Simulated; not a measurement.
A starting guess for Se:

```
CELL_PARAMETERS angstrom
      4.36620     0.00000     0.00000
     -2.18310     3.78124     0.00000
      0.00000     0.00000     4.95360
ATOMIC_POSITIONS crystal
  Se 0.22540 0.00000 0.83333
  Se 0.00000 0.22540 0.16667
  Se 0.77460 0.77460 0.50000
```

### Question
What pressure and largest force component does plane-wave PAW PBE find here?

### Answer
2.8 GPa and 0.40 eV/Å.

### Question
Cell and atoms are relaxed under the start's symmetry. What changes?

### Answer
The volume grows by 9.3 % and the energy changes by -13 meV/atom; space group P3_121. Structure at the end of this first relaxation, on a coarse k-mesh:
```
CELL_PARAMETERS angstrom
      4.52357     0.00000     0.00000
     -2.26178     3.91753     0.00000
      0.00000     0.00000     5.04387
ATOMIC_POSITIONS crystal
  Se 0.21870 0.00000 0.83333
  Se 0.00000 0.21870 0.16667
  Se 0.78130 0.78130 0.50000
```

The PBE relaxation kept the symmetry of its start. A crystal of weakly bound chains computed without a dispersion correction: the cell and the soft elastic constants depend strongly on that.

Potentials: the earlier of the program's two PAW sets.
